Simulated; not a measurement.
# ScB4: balancing the decomposition

These are results of DFT PBE, scalar-relativistic, plane waves, PAW, not measurements. All cells share a 420 eV cutoff and Γ-centred k meshes spaced at most about 0.3 Å⁻¹ (about 0.25 or finer for metals, 2π included). No spin polarisation.

The zero of energy is the elements' standard structures at the same level; no fitted shifts are applied.

These are static total energies at zero pressure.

A trial structure of ScB4 (reached from: YbGa4 type (I4/mmm); relaxed: space group I4/mmm (No. 139), a = 3.206 Å, c = 7.702 Å) has a formation energy of -0.205 eV/atom. It holds B–B bonds in all directions (shortest 1.87 Å). At its composition the lowest mixture among the elements and 2 reference phases computed alike (others may be missing) consists of these:

```csv
phase,source,ΔE_f (eV/atom)
ScB2 (P6/mmm),COD,-0.843
ScB12 (Fm-3m),COD,-0.211
```

**Question.** Write the balanced decomposition and find its energy per atom, per formula unit and per mole of formula units.

**Answer.** Balancing Sc and B gives 5 ScB4 → 4 ScB2 + ScB12. The left side holds 25 atoms, and the products take 12/25 (ScB2) and 13/25 (ScB12) of them. The mixture therefore lies at 12/25 × (-0.843) + 13/25 × (-0.211) = -0.514 eV/atom. The reaction energy is -0.514 − (-0.205) = -0.309 eV/atom. Times 5 atoms that is -1.545 eV per ScB4, and times 96.485 it is -149 kJ per mole of ScB4. Decomposition is downhill, so the trial structure is unstable against this mixture.
